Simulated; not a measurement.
WO₃:
```yaml
crystal:
  lattice:
    - [3.82611, 0.00000, 0.00000]
    - [0.00000, 3.82611, 0.00000]
    - [0.00000, 0.00000, 3.82611]
  atoms:
    - { symbol: W, position: [0.00000, 0.00000, 0.00000] }
    - { symbol: O, position: [0.00000, 0.00000, 0.50000] }
    - { symbol: O, position: [0.50000, 0.00000, 0.00000] }
    - { symbol: O, position: [0.00000, 0.50000, 0.00000] }
```

Relaxed with PBE. Special points in fractions of this cell's reciprocal vectors: Γ (0.000, 0.000, 0.000); X (0.000, 0.500, 0.000); M (0.500, 0.500, 0.000); R (0.500, 0.500, 0.500).

Problem. List the band energies nearest the valence-band maximum at these points for DFT-PBE with spin–orbit coupling with PAW potentials.

Solution. In eV from the valence-band maximum; about four levels below and three above (degenerate sets whole), none deeper than 8.9 eV; points with the same levels are listed once.

```
k                    below                above
-  -----------------------  -------------------
Γ  -0.97 -0.97 -0.97 -0.97  0.43 0.43 0.43 0.43
X  -1.09 -1.09 -1.01 -1.01  0.65 0.65 3.86 3.86
M  -1.83 -1.83 -0.02 -0.02  3.86 3.86 4.15 4.15
R      0.00 0.00 0.00 0.00  5.20 5.20 5.20 5.20
```

Space group Pm-3m (ReO3 type). The workflow started from a Materials Project entry (that database holds measured and hypothetical structures alike); the Crystallography Open Database copy checked does not list it. COD files the formula under space group No. 2, 14, 62, 129, 130, 191, so this cell is another polymorph or a model. Its standing as an ambient phase is unchecked. The PBE relaxation kept the symmetry of its start. At this level the phase is dynamically unstable (imaginary phonons). The run is not spin-polarised. No Hubbard U is applied.

Potentials: the later of the program's two PAW sets.
